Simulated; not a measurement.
How far is this In₃GaN₄ from the hull?

Computed with DFT PBE, scalar-relativistic, plane waves, PAW. Settings: cutoff 420 eV, Γ-centred meshes spaced at most about 0.3 Å⁻¹, and about 0.25 Å⁻¹ or finer for metals (2π included), Gaussian smearing. No spin polarisation.

The zero of energy is the elements' standard structures at the same level (N₂ as a molecule); no fitted shifts are applied.

Temperature and zero-point effects are left out.

The competitors are the elements and 8 reference phases of this chemical system (from databases or known types: GaN, In3Ga, In3GaN4, InGa, InGa3N, InGa3N4, InGaN2, InN), relaxed at the same level; other known phases may be missing.

The candidate was reached from: In and Ga ordered on rock salt sites.

```cif
data_structure
_symmetry_space_group_name_H-M 'P 1'
_symmetry_Int_Tables_number 1
_cell_length_a 5.6334
_cell_length_b 5.6334
_cell_length_c 3.2930
_cell_angle_alpha 90.000
_cell_angle_beta 90.000
_cell_angle_gamma 108.679
_cell_volume 99.00
loop_
_atom_site_label
_atom_site_type_symbol
_atom_site_fract_x
_atom_site_fract_y
_atom_site_fract_z
_atom_site_occupancy
In1 In 0.00000 0.50000 0.00000 1
In2 In 0.50000 0.00000 0.00000 1
In3 In 0.00000 0.00000 0.50000 1
Ga1 Ga 0.50000 0.50000 0.50000 1
N1 N 0.75423 0.75423 0.00000 1
N2 N 0.24577 0.24577 0.00000 1
N3 N 0.72435 0.27565 0.50000 1
N4 N 0.27565 0.72435 0.50000 1
```

The lowest competing mixture at this composition:

| phase | space group | source | share of atoms | ΔE_f (eV/atom) |
| --- | --- | --- | --- | --- |
| In | - | element | 0.3750 | -0.0017 |
| N₂ gas | - | element | 0.3750 | 0.000 |
| GaN | P6_3mc (No. 186) | Materials Project | 0.2500 | -0.443 |

The lowest database cell of In (-0.0017) lies slightly below the reference, hence the non-zero entry.

Task: What are the hull's energy here, the candidate's formation energy and its margin?

Result: The hull lies at -0.111 eV/atom, the weighted sum of the last column. The candidate has 0.308 eV/atom, which is 0.42 eV/atom above it. The candidate matches no cell in the subsets of the Crystallography Open Database and the Materials Project at hand. Such a cell could exist only far from equilibrium.
